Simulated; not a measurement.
VBr2O:
```xyz
4
Lattice="6.6981 1.8250 0.0000 -6.6981 1.8250 0.0000 -0.9592 0.0000 3.4546" Properties=species:S:1:pos:R:3 pbc="T T T"
V      0.0000     0.0000     0.0000
Br    -2.6675     1.8250     2.9805
Br     1.7083     1.8250     0.4742
O     -0.4796     0.0000     1.7273
```
The run is spin-polarised; directions of the spins, atom by atom: ↑ 0 0 0.

Relaxed with r²SCAN+D4. Special points in fractions of this cell's reciprocal vectors: Γ (0.000, 0.000, 0.000); C (0.270, 0.270, 0.000); C2 (-0.270, 0.730, 0.000); Y2 (-0.500, 0.500, 0.000); M2 (-0.500, 0.500, 0.500); D (-0.250, 0.750, 0.500); D2 (0.250, 0.250, 0.500); A (0.000, 0.000, 0.500); L2 (0.000, 0.500, 0.500); V2 (0.000, 0.500, 0.000).

**Question.** List the band energies nearest the valence-band maximum at these points for r²SCAN+D4 in a plane-wave PAW code.

**Answer.** In eV from the valence-band maximum; about four levels below and three above (degenerate sets whole), none deeper than 8.9 eV; points with the same levels are listed once.

```tsv
k	below	above
Γ ↑	-0.94 -0.72 -0.72 -0.25	0.26 1.00 2.30
C ↑	-1.33 -1.29 -0.41 -0.29	0.17 1.05 2.30
Y2 ↑	-1.16 -0.95 -0.84 -0.55	0.26 1.16 2.71
M2 ↑	-1.55 -1.45 -1.32 -0.74	2.83 2.85 2.87
D ↑	-2.42 -2.31 -1.43 -0.39	2.79 2.84 2.92
L2 ↑	-2.41 -2.26 -1.46 -0.39	2.79 2.84 2.92
V2 ↑	-1.33 -1.20 -0.45 -0.27	0.13 1.07 2.26
Γ ↓	-1.19 -0.83 -0.79 -0.33	1.29 1.79 1.86
C ↓	-1.51 -1.47 -1.10 -0.33	1.15 1.76 2.62
Y2 ↓	-2.01 -1.08 -0.94 -0.63	1.29 1.81 1.90
M2 ↓	-2.54 -1.57 -1.45 -1.32	2.07 3.04 3.58
D ↓	-2.72 -2.37 -2.36 -1.50	2.91 3.15 3.54
L2 ↓	-2.73 -2.37 -2.30 -1.52	2.91 3.16 3.54
V2 ↓	-1.83 -1.38 -1.09 -0.34	1.13 1.78 2.62
```

Space group Immm. The workflow started from a Materials Project entry (that database holds measured and hypothetical structures alike); the Crystallography Open Database copy checked does not list it. Its standing as an ambient phase is unchecked. The r²SCAN+D4 relaxation kept the symmetry of its start; its stability against distortions is not shown here. Spin order of the final state: ferromagnetic, the only order run, not a proven ground state. The cell computed holds one magnetic atom, so no antiferromagnetic order was within reach. Other orbital occupations within this spin state were not tried. No Hubbard U is applied. Point labels and valley counts follow the cell and symmetry of the run, lower than the named group. Scalar-relativistic: spin–orbit coupling is off unless named, which matters more the heavier the elements.

Potentials: the later of the program's two PAW sets.
